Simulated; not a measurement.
ZnPt:
Space group P4/mmm (No. 123); a = b = 2.8769 Å, c = 3.5265 Å, α = β = γ = 90.00°

| atom | site | symmetry | x | y | z |
|---|---|---|---|---|---|
| Zn | 1d | 4/mmm | 0.5000 | 0.5000 | 0.5000 |
| Pt | 1a | 4/mmm | 0.0000 | 0.0000 | 0.0000 |

Relaxed at zero pressure with the unnamed program at the PBE level (PAW).

**Question.** The volume is raised by 3 % and shape and atoms relax at that volume. What pressure results, and how do the axes share the change?

**Answer.** -4.8 GPa; a 0.8 %, b 0.8 %, c 1.3 %; the energy rises by 7 meV/atom.

**Question.** Give the new structure.

**Answer.** 
Space group P4/mmm (No. 123); a = b = 2.901 Å, c = 3.572 Å, α = β = γ = 90.00°

| atom | site | symmetry | x | y | z |
|---|---|---|---|---|---|
| Zn | 1d | 4/mmm | 0.5000 | 0.5000 | 0.5000 |
| Pt | 1a | 4/mmm | 0.0000 | 0.0000 | 0.0000 |

The phase is kept; no other phase was compared at this pressure.

The workflow started from a Materials Project entry (that database holds measured and hypothetical structures alike); the Crystallography Open Database files this formula in space group No. 123, but the cells were not matched. Its standing as an ambient phase is unchecked. Symmetry was held in the PBE relaxation; of distortions, only those at the zone centre were tested. The run is not spin-polarised. Axis ratios of metals converge slowly with the k-mesh, so a and c are less sure than the volume. Scalar-relativistic: spin–orbit coupling is off unless named, which matters more the heavier the elements.

Potentials: the later of the program's two PAW sets.
